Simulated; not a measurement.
An input:

Input:
```yaml
crystal:
  lattice:
    - [0.0, 1.9149570352, 1.9149570352]
    - [1.9149570352, 0.0, 1.9149570352]
    - [1.9149570352, 1.9149570352, 0.0]
  atoms:
    - { symbol: Ir, position: [0.0, 0.0, 0.0] }
kpoints:
  mp_grid: { grid: [18, 18, 18] }
basis: { xc_grid: 2 }
hamiltonian:
  xc: pbesol
  pseudopotentials: { kind: paw }
scf:
  occupations: { method: gaussian, width: 0.1 }
relax:
  f_tol: 0.01
  max_steps: 60
  cell: { stress_tol: 0.015 }
output: { eigenvalues: true }
```

**Question.** How many symmetry operations and irreducible k-points will the run report?

**Answer.** 48 operations, 195 of 5832 k-points.

**Question.** With a cutoff of 420 eV, how many plane waves at Γ?

**Answer.** 283.

It took roughly 10 core-seconds on shared server cores.

Space group Fm-3m (fcc (Cu type)). Symmetry was held in the PBEsol relaxation. No spin polarisation was allowed. Spin–orbit coupling is left out wherever it is not named.

Potentials: the later of the program's two PAW sets.

The program is a plane-wave DFT code.
